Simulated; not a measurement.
RbFeSe₂O₈:
```
RbFeSe2O8
1.0
    5.39676     0.00000     0.00000
   -2.69838     4.67373     0.00000
    0.00000     0.00000     7.93341
Rb Fe Se O
1 1 2 8
Direct
  0.00000   0.00000   0.00000
  0.00000   0.00000   0.50000
  0.33333   0.66667   0.72224
  0.66667   0.33333   0.27776
  0.66667   0.33333   0.07445
  0.33333   0.66667   0.92555
  0.66641   0.83320   0.65429
  0.16680   0.83320   0.65429
  0.16680   0.33359   0.65429
  0.83320   0.66641   0.34571
  0.83320   0.16680   0.34571
  0.33359   0.16680   0.34571
```
The run started spin-polarised and ended ferromagnetic, with 5.0 μB per cell.

Relaxed with r²SCAN. Special points in fractions of this cell's reciprocal vectors: Γ (0.000, 0.000, 0.000); M (0.500, 0.000, 0.000); K (0.333, 0.333, 0.000); A (0.000, 0.000, 0.500); L (0.500, 0.000, 0.500); H (0.333, 0.333, 0.500).

List the band energies nearest the valence-band maximum at these points for DFT-r²SCAN with PAW potentials.

In eV from the valence-band maximum; about four levels below and three above (degenerate sets whole), none deeper than 8.9 eV; points with the same levels are listed once.

| k | below | above |
|---|---|---|
| Γ ↑ | -0.65 -0.64 -0.64 -0.36 -0.26 -0.26 | 3.90 4.94 7.41 |
| M ↑ | -0.75 -0.75 -0.62 -0.50 0.00 | 5.60 6.06 8.02 |
| K ↑ | -0.89 -0.37 -0.35 -0.35 | 6.14 6.14 7.90 |
| A ↑ | -0.65 -0.37 -0.01 -0.01 | 4.27 4.70 7.25 |
| L ↑ | -0.62 -0.51 -0.51 -0.21 | 5.68 6.01 7.82 |
| H ↑ | -0.75 -0.57 -0.25 -0.25 | 6.14 6.14 7.83 |
| Γ ↓ | -0.41 -0.31 -0.31 -0.12 | 1.68 2.04 2.04 |
| M ↓ | -0.74 -0.58 -0.35 -0.16 | 1.94 2.31 2.42 |
| K ↓ | -1.05 -0.46 -0.46 -0.22 | 2.27 2.31 2.31 |
| A ↓ | -0.41 -0.17 -0.17 -0.12 | 1.68 2.05 2.05 |
| L ↓ | -0.74 -0.51 -0.36 -0.26 | 1.95 2.32 2.42 |
| H ↓ | -0.62 -0.58 -0.50 -0.50 | 2.29 2.31 2.31 |

Space group P-3m1. The first step of the workflow began from a Materials Project structure, measured or hypothetical; the Crystallography Open Database copy checked does not list it. Its standing as an ambient phase is unchecked. Symmetry was held in the r²SCAN relaxation; whether a distortion lowers the energy is not shown. Spin order of the final state: ferromagnetic, the only order run, not a proven ground state. The cell computed holds one magnetic atom, so no antiferromagnetic order was within reach. Other orbital occupations within this spin state were not tried. No Hubbard U is applied. Spin–orbit coupling is left out wherever it is not named.

Potentials: the later of the program's two PAW sets.
